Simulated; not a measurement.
GaSb4 and its competing phases

These are results of an electronic-structure code, DFT PBE, scalar-relativistic, plane waves, PAW, not measurements. Settings: cutoff 420 eV, Γ-centred meshes spaced at most about 0.3 Å⁻¹, and about 0.25 Å⁻¹ or finer for metals (2π included), Gaussian smearing. No spin polarisation.

The zero of energy is the elements' standard structures at the same level; no fitted shifts are applied.

All energies are static (0 K, no zero-point motion). These runs have no spin–orbit coupling, which can matter for Sb.

The competitors are the elements and 3 reference phases of this chemical system (from databases or known types: Ga3Sb, GaSb, GaSb3), relaxed at the same level; other known phases may be missing.

The candidate was reached from: random cell.

```yaml
crystal:
  lattice:
    - [4.53537, 0.00000, 0.00000]
    - [0.00000, 4.53537, 0.00000]
    - [0.00000, 0.00000, 7.28147]
  atoms:
    - { symbol: Ga, position: [0.50000, 0.50000, 0.00000] }
    - { symbol: Sb, position: [0.00000, 0.50000, 0.70241] }
    - { symbol: Sb, position: [0.50000, 0.00000, 0.70241] }
    - { symbol: Sb, position: [0.00000, 0.50000, 0.29759] }
    - { symbol: Sb, position: [0.50000, 0.00000, 0.29759] }
```

The lowest competing mixture at this composition:

| phase | space group | source | share of atoms | ΔE_f (eV/atom) |
| --- | --- | --- | --- | --- |
| Sb | - | element | 0.6000 | -0.0015 |
| GaSb | F-43m (No. 216) | COD | 0.4000 | -0.166 |

The lowest database cell of Sb (-0.0015) lies slightly below the reference, hence the non-zero entry.

Q: What are the hull's energy here, the candidate's formation energy and its margin?

A: The hull lies at -0.067 eV/atom, the weighted sum of the last column. The candidate has 0.120 eV/atom, which is 187 meV/atom above it. The candidate matches no cell in the subsets of the Crystallography Open Database and the Materials Project at hand. It is metastable at best. Whether it is a true minimum wasn't tested by phonons. It holds Sb–Sb pairs (shortest 2.95 Å).
